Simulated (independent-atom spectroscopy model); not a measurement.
Calculated thin-foil intensities (RBEB ionisation, xraylib yields and rates) for an ideal detector. Only a fixed set of main lines is modelled (Kα, Kβ; from Sc Lℓ, Lη, Lα, Lβ1-4,6,15, Lγ1-3; from Gd Mα and Mβ, which are rough), and Siegbahn partners within 80 eV are merged at their weighted mean. Lines under 0.5 % are left out. Conditions: 80 keV beam, spectrum up to 10 keV.

Question: Every element of the compound shows at least one peak. Which elements are present, and in what ratio?

```csv
energy (keV),relative intensity
0.525,17.8
0.677,100.0
1.482,2.8
1.542,1.0
1.694,69.0
1.752,29.5
1.792,1.3
1.823,4.0
2.042,34.3
2.124,14.1
2.196,2.2
3.313,31.2
3.590,3.6
```

In this model the signal per atom, relative to the largest, is 0.516 for the peak at 0.525, 0.579 for the peak at 0.677, 1.00 for the peak at 1.694, 0.993 for the peak at 2.042, 0.903 for the peak at 3.313.

Answer: KRb₂ZrOF₅. Assignments: 0.525 O Kα1,2, 0.677 F Kα1,2, 1.482 Rb Lℓ, 1.542 Rb Lη, 1.694 Rb Lα1,2, 1.752 Rb Lβ1, 1.792 Zr Lℓ, 1.823 Rb Lβ3,4, 2.042 Zr Lα1,2, 2.124 Zr Lβ1, 2.196 Zr Lβ3,4, 3.313 K Kα1,2, 3.590 K Kβ1,3. Intensity over signal per atom gives O 17.8/0.516 ≈ 35, F 100.0/0.579 ≈ 170, Rb 69.0/1.00 ≈ 69, Zr 34.3/0.993 ≈ 35, K 31.2/0.903 ≈ 35, in the ratio 1 : 5 : 2 : 1 : 1.
